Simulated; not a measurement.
## Is this In2O stable against decomposition?

All numbers below come from an electronic-structure code, DFT PBE, scalar-relativistic, plane waves, PAW. Settings: cutoff 420 eV, Γ-centred meshes spaced at most about 0.3 Å⁻¹, and about 0.25 Å⁻¹ or finer for metals (2π included), Gaussian smearing. No spin polarisation.

The zero of energy is the elements' standard structures at the same level (O₂ as a molecule); no fitted shifts are applied.

These are static total energies at zero pressure.

The competitors are the elements and 1 reference phase of this chemical system (from databases or known types: In2O3), relaxed at the same level; other known phases may be missing.

The candidate was reached from: Ag2O type (Pn-3m).

```cif
data_structure
_symmetry_space_group_name_H-M 'Pn-3m:1'
_symmetry_Int_Tables_number 224
_cell_length_a 5.1344
_cell_length_b 5.1344
_cell_length_c 5.1344
_cell_angle_alpha 90.000
_cell_angle_beta 90.000
_cell_angle_gamma 90.000
_cell_volume 135.35
loop_
_atom_site_label
_atom_site_type_symbol
_atom_site_symmetry_multiplicity
_atom_site_Wyckoff_symbol
_atom_site_fract_x
_atom_site_fract_y
_atom_site_fract_z
_atom_site_occupancy
In1 In 4 c 0.75000 0.75000 0.75000 1
O1 O 2 a 0.00000 0.00000 0.00000 1
```

Q: Where does it stand against these competitors?

A: Not stable. Its formation energy is -0.295 eV/atom. The lowest competing mixture at this composition is this:

```tsv
phase	space group	source	share of atoms	ΔE_f (eV/atom)
In	-	element	0.4444	-0.0017
In2O3	Ia-3 (No. 206)	Materials Project	0.5556	-1.556
```

The lowest database cell of In (-0.0017) lies slightly below the reference, hence the non-zero entry.

The mixture lies at -0.865 eV/atom, and the candidate lies 0.57 eV/atom above it. The candidate matches no cell in the subsets of the Crystallography Open Database and the Materials Project at hand. A phase this far over the hull is unlikely to be made. It has the cuprite type.
